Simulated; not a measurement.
# A decomposition energy, worked out: GeBr5

Computed with DFT PBE, scalar-relativistic, plane waves, PAW. All cells share a 420 eV cutoff and Γ-centred k meshes spaced at most about 0.3 Å⁻¹ (about 0.25 or finer for metals, 2π included). No spin polarisation.

Energies over the elements count from the elements' standard structures at the same level, with no fitted energy shifts. The references include crystalline Br.

Temperature and zero-point effects are left out. Weakly bound directions are ill-defined at this level, which has no dispersion term (GeBr5 P-62m, GeBr4 Pa-3). In GeBr5 P-62m an odd number of electrons in the primitive cell allows no gap without spin; a larger cell or a magnetic state could open one. The reference form of Br is held partly by dispersion forces, which this level lacks.

A trial structure of GeBr5 (reached from: Mg5Ag type (P-62m); relaxed: space group P-62m (No. 189), a = 9.667 Å, c = 3.158 Å) has a formation energy of -0.028 eV/atom. At its composition the lowest mixture among the elements and 2 reference phases computed alike (others may be missing) consists of these:

```json
{"phase": "Br2 (solid)", "source": "element", "ΔE_f (eV/atom)": "0.000"}
{"phase": "GeBr4 (Pa-3)", "source": "COD", "ΔE_f (eV/atom)": "-0.635"}
```

Problem. Write the balanced decomposition and find its energy per atom, per formula unit and per mole of formula units.

Solution. Balancing Ge and Br gives 2 GeBr5 → Br2 + 2 GeBr4. The left side holds 12 atoms, and the products take 2/12 (Br2) and 10/12 (GeBr4) of them. The mixture therefore lies at 2/12 × (0.000) + 10/12 × (-0.635) = -0.529 eV/atom. The reaction energy is -0.529 − (-0.028) = -0.501 eV/atom. Times 6 atoms that is -3.006 eV per GeBr5, and times 96.485 it is -290 kJ per mole of GeBr5. Decomposition is downhill, so the trial structure is unstable against this mixture.
